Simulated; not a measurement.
Polymorphs of MgO, each relaxed with plane-wave PAW PBEsol:

A: rock salt (Fm-3m)
a = 4.2150 Å, b = 4.2150 Å, c = 4.2150 Å, α = 90.00°, β = 90.00°, γ = 90.00°

```csv
atom,site,symmetry,x,y,z
Mg,4a,m-3m,0.0000,0.0000,0.0000
O,4b,m-3m,0.5000,0.5000,0.5000
```

B: CsCl type (Pm-3m)
a = b = c = 2.6335 Å, α = β = γ = 90.00°

```json
[
 {"atom": "Mg", "site": "1a", "symmetry": "m-3m", "x": "0.0000", "y": "0.0000", "z": "0.0000"},
 {"atom": "O", "site": "1b", "symmetry": "m-3m", "x": "0.5000", "y": "0.5000", "z": "0.5000"}
]
```

Question: Put the candidates in order of energy per atom at 0 K, lowest first, for PBEsol.

Answer: A (+0 meV/atom), B (+737 meV/atom)

Question: Give each one's gap.

Answer: A 4.62 eV; B 2.47 eV.

Not the usual ambient phase: B. Unstable at this level: B. All cells were relaxed under the symmetry of their starts (and spin orders); stability against distortions was not tested throughout.

Energies hold the estimated change up to a 700 eV cutoff; steps of a few meV lie near the error of the meshes.

Potentials: the earlier of the program's two PAW sets. The files were generated under PBE; for other functionals the program regenerates the frozen cores, and for LDA and PBEsol the local potential too.
